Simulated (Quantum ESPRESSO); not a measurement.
# Al2SiGaO5N: one run as intended and one with a planted mistake

A calculation, not a measurement. The program is pw.x of Quantum ESPRESSO 7.5 (plane-wave density functional theory). The cell is made up: 10 atoms on a corundum lattice, with randomly drawn elements, strain and displacements, not relaxed. PseudoDojo standard norm-conserving files (v0.5 for PBE, v0.4.1 for LDA and PBEsol) set the functional; there is no spin polarisation, spin-orbit coupling or dispersion term, and the masses in the input are unused placeholders.

Intended input:

```
&control calculation='scf', pseudo_dir='./dojo.nc.sr.pbe.v0_5.standard.upf', outdir='./o', disk_io='medium', tprnfor=.true., tstress=.true. /
&system ibrav=0, nat=10, ntyp=5, nbnd=35, ecutwfc=84.00895049, nosym=.true., tot_charge=0,
 occupations='smearing', smearing='fd', degauss=0.0018374661
/
&electrons conv_thr=7.350e-09, electron_maxstep=60, /
ATOMIC_SPECIES
Al 1.0 Al.upf
Ga 1.0 Ga.upf
N 1.0 N.upf
O 1.0 O.upf
Si 1.0 Si.upf
CELL_PARAMETERS angstrom
2.4126 1.3929 4.373
-2.4126 1.3929 4.373
0.0 -2.7858 4.373
ATOMIC_POSITIONS angstrom
Al -0.0259 -0.0072 4.597
Al -0.0177 -0.0062 1.8386
Si -0.0049 0.0895 8.5454
Ga 0.0078 0.0416 11.1718
O -0.9114 1.3712 7.6541
O -0.6682 -1.5719 7.7003
O 1.6372 0.1644 7.5763
O 0.8772 -1.3431 5.3449
N 0.6965 1.5576 5.442
O -1.6329 -0.1449 5.4965
K_POINTS automatic
6 6 6 1 1 1
```

The log is shortened where brackets say so; the opening notice, blank lines, dates and the lines on written files are dropped, and the path of the files is cut. It prints rydbergs, bohrs and kilobars, and counts compression as positive stress. Where no state is partly filled, the Fermi energy that it prints is only some level between the filled and the empty states on the mesh, and need not lie in the true gap.

Log of the intended run:

```
     Program PWSCF v.7.5
     Parallel version (MPI & OpenMP), running on       1 processor cores
     Number of MPI processes:                 1
     Threads/MPI process:                     1
     [start-up lines left out]
     bravais-lattice index     =            0
     lattice parameter (alat)  =       9.7982  a.u.
     unit-cell volume          =     595.0214 (a.u.)^3
     number of atoms/cell      =           10
     number of atomic types    =            5
     number of electrons       =        58.00
     number of Kohn-Sham states=           35
     kinetic-energy cutoff     =      84.0090  Ry
     charge density cutoff     =     336.0358  Ry
     scf convergence threshold =      7.3E-09
     mixing beta               =       0.7000
     number of iterations used =            8  plain     mixing
     Exchange-correlation= PBE
                           (   1   4   3   4   0   0   0)
     [axes and pseudopotential details left out]
   Cartesian axes
     site n.     atom                  positions (alat units)
         1        Al     tau(   1) = (  -0.0049952  -0.0013886   0.8866007  )
         2        Al     tau(   2) = (  -0.0034137  -0.0011958   0.3546017  )
         3        Si     tau(   3) = (  -0.0009450   0.0172614   1.6481091  )
         4        Ga     tau(   4) = (   0.0015043   0.0080232   2.1546499  )
         5        O      tau(   5) = (  -0.1757772   0.2644566   1.4762085  )
         6        O      tau(   6) = (  -0.1288724  -0.3031646   1.4851188  )
         7        O      tau(   7) = (   0.3157587   0.0317070   1.4612036  )
         8        O      tau(   8) = (   0.1691812  -0.2590371   1.0308445  )
         9        N      tau(   9) = (   0.1343305   0.3004066   1.0495717  )
        10        O      tau(  10) = (  -0.3149294  -0.0279461   1.0600828  )
     number of k points=   108  Fermi-Dirac smearing, width (Ry)=  0.0018
     Number of k-points >= 100: set verbosity='high' to print them.
     Dense  grid:    61975 G-vectors     FFT dimensions: (  60,  60,  60)
     Estimated max dynamical RAM per process >      93.60 MB
     Initial potential from superposition of free atoms
     starting charge      57.9918, renormalised to      58.0000
     Starting wfcs are   45 randomized atomic wfcs
     total cpu time spent up to now is       26.6 secs
     per-process dynamical memory:    60.9 Mb
     Self-consistent Calculation
     iteration #  1     ecut=    84.01 Ry     beta= 0.70
     Davidson diagonalization with overlap
     ethr =  1.00E-02,  avg # of iterations =  3.1
     total cpu time spent up to now is      102.6 secs
     total energy              =    -356.56297454 Ry
     estimated scf accuracy    <       2.25732545 Ry
     iteration #  2     ecut=    84.01 Ry     beta= 0.70
     Davidson diagonalization with overlap
     ethr =  3.89E-03,  avg # of iterations =  2.7
     total cpu time spent up to now is      161.2 secs
     total energy              =    -357.23732493 Ry
     estimated scf accuracy    <       1.57984326 Ry
     [iterations 3 to 10 left out]
     iteration # 11     ecut=    84.01 Ry     beta= 0.70
     Davidson diagonalization with overlap
     ethr =  3.07E-11,  avg # of iterations =  2.0
     total cpu time spent up to now is      692.5 secs
     total energy              =    -357.52463218 Ry
     estimated scf accuracy    <          8.4E-09 Ry
     iteration # 12     ecut=    84.01 Ry     beta= 0.70
     Davidson diagonalization with overlap
     ethr =  1.45E-11,  avg # of iterations =  2.0
     total cpu time spent up to now is      757.6 secs
     End of self-consistent calculation
     Number of k-points >= 100: set verbosity='high' to print the bands.
     the Fermi energy is    12.1353 ev
!    total energy              =    -357.52463218 Ry
     estimated scf accuracy    <          3.7E-10 Ry
     smearing contrib. (-TS)   =       0.00000000 Ry
     internal energy E=F+TS    =    -357.52463218 Ry
     The total energy is F=E-TS. E is the sum of the following terms:
     one-electron contribution =     -99.48576060 Ry
     hartree contribution      =      97.70740155 Ry
     xc contribution           =     -98.53691825 Ry
     ewald contribution        =    -257.20935489 Ry
     convergence has been achieved in  12 iterations
     Forces acting on atoms (cartesian axes, Ry/au):
     atom    1 type  1   force =     0.02004902    0.07342674    0.01171244
     atom    2 type  1   force =    -0.02555125    0.03604916   -0.00539780
     atom    3 type  5   force =     0.02353171   -0.11810369    0.03163832
     atom    4 type  2   force =     0.03427014   -0.08049453    0.01824661
     atom    5 type  4   force =     0.00397167   -0.08241345    0.04629024
     atom    6 type  4   force =     0.00568666    0.09642585   -0.01016543
     atom    7 type  4   force =    -0.05412624    0.02501100    0.04874432
     atom    8 type  4   force =     0.03125036   -0.03320369   -0.00473004
     atom    9 type  3   force =    -0.01185463    0.02664773   -0.06215965
     atom   10 type  4   force =    -0.02722745    0.05665488   -0.07417902
     Total force =     0.268304     Total SCF correction =     0.000019
     Computing stress (Cartesian axis) and pressure
          total   stress  (Ry/bohr**3)                   (kbar)     P=       56.66
   0.00041814   0.00024185   0.00004127           61.51       35.58        6.07
   0.00024185   0.00031494  -0.00007784           35.58       46.33      -11.45
   0.00004127  -0.00007784   0.00042233            6.07      -11.45       62.13
     init_run     :     24.84s CPU     26.38s WALL (       1 calls)
     electrons    :    714.50s CPU    731.03s WALL (       1 calls)
     forces       :     11.95s CPU     12.05s WALL (       1 calls)
     stress       :     44.41s CPU     44.52s WALL (       1 calls)
     [timing details left out]
     PWSCF        :  13m16.23s CPU  13m36.25s WALL
     JOB DONE.
```

A second run has one planted mistake: the smearing is too wide. The input lines that differ, file-writing options aside:

```
- &system ibrav=0, nat=10, ntyp=5, nbnd=35, ecutwfc=84.00895049, nosym=.true., tot_charge=0,
+ &system ibrav=0, nat=10, ntyp=5, nbnd=53, ecutwfc=84.00895049, nosym=.true., tot_charge=0,
-  occupations='smearing', smearing='fd', degauss=0.0018374661
+  occupations='smearing', smearing='fd', degauss=0.0352793493
```

Its log:

```
     Program PWSCF v.7.5
     Parallel version (MPI & OpenMP), running on       4 processor cores
     Number of MPI processes:                 4
     Threads/MPI process:                     1
     [start-up lines left out]
     bravais-lattice index     =            0
     lattice parameter (alat)  =       9.7982  a.u.
     unit-cell volume          =     595.0214 (a.u.)^3
     number of atoms/cell      =           10
     number of atomic types    =            5
     number of electrons       =        58.00
     number of Kohn-Sham states=           53
     kinetic-energy cutoff     =      84.0090  Ry
     charge density cutoff     =     336.0358  Ry
     scf convergence threshold =      7.3E-09
     mixing beta               =       0.7000
     number of iterations used =            8  plain     mixing
     Exchange-correlation= PBE
                           (   1   4   3   4   0   0   0)
     [axes and pseudopotential details left out]
   Cartesian axes
     site n.     atom                  positions (alat units)
         1        Al     tau(   1) = (  -0.0049952  -0.0013886   0.8866007  )
         2        Al     tau(   2) = (  -0.0034137  -0.0011958   0.3546017  )
         3        Si     tau(   3) = (  -0.0009450   0.0172614   1.6481091  )
         4        Ga     tau(   4) = (   0.0015043   0.0080232   2.1546499  )
         5        O      tau(   5) = (  -0.1757772   0.2644566   1.4762085  )
         6        O      tau(   6) = (  -0.1288724  -0.3031646   1.4851188  )
         7        O      tau(   7) = (   0.3157587   0.0317070   1.4612036  )
         8        O      tau(   8) = (   0.1691812  -0.2590371   1.0308445  )
         9        N      tau(   9) = (   0.1343305   0.3004066   1.0495717  )
        10        O      tau(  10) = (  -0.3149294  -0.0279461   1.0600828  )
     number of k points=   108  Fermi-Dirac smearing, width (Ry)=  0.0353
     Number of k-points >= 100: set verbosity='high' to print them.
     Dense  grid:    61975 G-vectors     FFT dimensions: (  60,  60,  60)
     Estimated max dynamical RAM per process >     273.50 MB
     Estimated total dynamical RAM >       1.02 GB
     Initial potential from superposition of free atoms
     starting charge      57.9918, renormalised to      58.0000
     Starting wfcs are   45 randomized atomic wfcs +    8 random wfcs
     total cpu time spent up to now is        9.3 secs
     per-process dynamical memory:   234.0 Mb
     Self-consistent Calculation
     iteration #  1     ecut=    84.01 Ry     beta= 0.70
     Davidson diagonalization with overlap
     ethr =  1.00E-02,  avg # of iterations =  6.8
     total cpu time spent up to now is       43.8 secs
     total energy              =    -356.61726262 Ry
     estimated scf accuracy    <       2.19331252 Ry
     iteration #  2     ecut=    84.01 Ry     beta= 0.70
     Davidson diagonalization with overlap
     ethr =  3.78E-03,  avg # of iterations =  2.0
     total cpu time spent up to now is       69.8 secs
     total energy              =    -357.18545546 Ry
     estimated scf accuracy    <       1.66235324 Ry
     [iterations 3 to 9 left out]
     iteration # 10     ecut=    84.01 Ry     beta= 0.70
     Davidson diagonalization with overlap
     ethr =  1.10E-10,  avg # of iterations =  2.0
     total cpu time spent up to now is      252.3 secs
     total energy              =    -357.52594440 Ry
     estimated scf accuracy    <       0.00000001 Ry
     iteration # 11     ecut=    84.01 Ry     beta= 0.70
     Davidson diagonalization with overlap
     ethr =  2.03E-11,  avg # of iterations =  2.0
     total cpu time spent up to now is      273.8 secs
     End of self-consistent calculation
     Number of k-points >= 100: set verbosity='high' to print the bands.
     the Fermi energy is    12.4842 ev
!    total energy              =    -357.52594440 Ry
     estimated scf accuracy    <          2.7E-09 Ry
     smearing contrib. (-TS)   =      -0.00747055 Ry
     internal energy E=F+TS    =    -357.51847385 Ry
     The total energy is F=E-TS. E is the sum of the following terms:
     one-electron contribution =     -99.48035272 Ry
     hartree contribution      =      97.70706568 Ry
     xc contribution           =     -98.53583192 Ry
     ewald contribution        =    -257.20935489 Ry
     convergence has been achieved in  11 iterations
     Forces acting on atoms (cartesian axes, Ry/au):
     atom    1 type  1   force =     0.01966672    0.07253740    0.01058715
     atom    2 type  1   force =    -0.02468772    0.03580357   -0.00427031
     atom    3 type  5   force =     0.02298684   -0.11710811    0.03015948
     atom    4 type  2   force =     0.03377896   -0.07952923    0.01962878
     atom    5 type  4   force =     0.00334062   -0.08086698    0.04536173
     atom    6 type  4   force =     0.00578965    0.09513497   -0.01015137
     atom    7 type  4   force =    -0.05358874    0.02505809    0.04874239
     atom    8 type  4   force =     0.03087581   -0.03348633   -0.00429216
     atom    9 type  3   force =    -0.01139863    0.02587453   -0.06209040
     atom   10 type  4   force =    -0.02676350    0.05658210   -0.07367530
     Total force =     0.265402     Total SCF correction =     0.000070
     Computing stress (Cartesian axis) and pressure
          total   stress  (Ry/bohr**3)                   (kbar)     P=       59.93
   0.00043885   0.00023216   0.00004218           64.56       34.15        6.21
   0.00023216   0.00034302  -0.00007709           34.15       50.46      -11.34
   0.00004218  -0.00007709   0.00044023            6.21      -11.34       64.76
     init_run     :      8.68s CPU      9.00s WALL (       1 calls)
     electrons    :    260.01s CPU    264.58s WALL (       1 calls)
     forces       :      2.76s CPU      2.76s WALL (       1 calls)
     stress       :     12.32s CPU     12.32s WALL (       1 calls)
     [timing details left out]
     PWSCF        :   4m44.21s CPU   4m49.21s WALL
     JOB DONE.
```

```
                                            intended run  run with the mistake
                          free energy (eV)     -4864.370             -4864.388
                    smearing term -TS (eV)        0.0000               -0.1016
                            pressure (GPa)          5.67                  5.99
            largest force component (eV/Å)         3.037                 3.011
largest change of a force component (eV/Å)                               0.040
                                iterations            12                    11
```

For scale, a rerun of the intended cell at 1437 eV and a 8 x 8 x 8 mesh moved values by no more than 0.003 eV in energy, 0.02 GPa in stress and 0.002 eV/Å in force. The number of bands, nbnd, was set by rule from the electron count and the smearing, so it follows the mistake.